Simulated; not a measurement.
**Straining ZrZnNi4**

Level of theory: DFT r2SCAN, scalar-relativistic, plane waves, PAW. Run with 500 eV cutoff, 10×10×10 k-mesh, Gaussian smearing of 0.10 eV, no spin polarisation.

The relaxed crystal:

```xyz
6
Lattice="0.0000 3.3559 3.3559 3.3559 0.0000 3.3559 3.3559 3.3559 0.0000" Properties=species:S:1:pos:R:3 pbc="T T T"
Zr    0.0000    0.0000    0.0000
Zn    5.0339    5.0339    5.0339
Ni    4.1885    2.5234    4.1885
Ni    4.1885    4.1885    2.5234
Ni    2.5234    2.5234    2.5234
Ni    2.5234    4.1885    4.1885
```

Deformation: all cell vectors scaled alike, the atoms relaxed, all within the symmetry that the strain leaves. Energies are extrapolated to zero smearing.

| strain (%) | ΔE (meV/atom) | a (Å) | b (Å) | c (Å) |
| --- | --- | --- | --- | --- |
| -4.5 | 157.1 | 4.532 | 4.532 | 4.532 |
| -3.0 | 65.9 | 4.604 | 4.604 | 4.604 |
| -1.5 | 15.4 | 4.675 | 4.675 | 4.675 |
| +0.0 | 0.0 | 4.746 | 4.746 | 4.746 |
| +1.5 | 14.4 | 4.817 | 4.817 | 4.817 |
| +3.0 | 54.1 | 4.888 | 4.888 | 4.888 |
| +4.5 | 115.2 | 4.960 | 4.960 | 4.960 |

Question: What stiffness (1/V) d²E/dε² at zero strain does a cubic fit over all points give?

Answer: A cubic fit gives (1/V) d²E/dε² = 1712 GPa at zero strain (nine times the bulk modulus at fixed shape).

Wall time of the runs with 6 atoms in the input, where recorded: r2SCAN single point, 44 s; r2SCAN relaxation (6 runs), 98 s to 1.9 min each. They ran on one thread of Arm Neoverse V2. The times give a sense of scale, and aren't a controlled comparison. The hosts were shared with other jobs. The program was a development build.
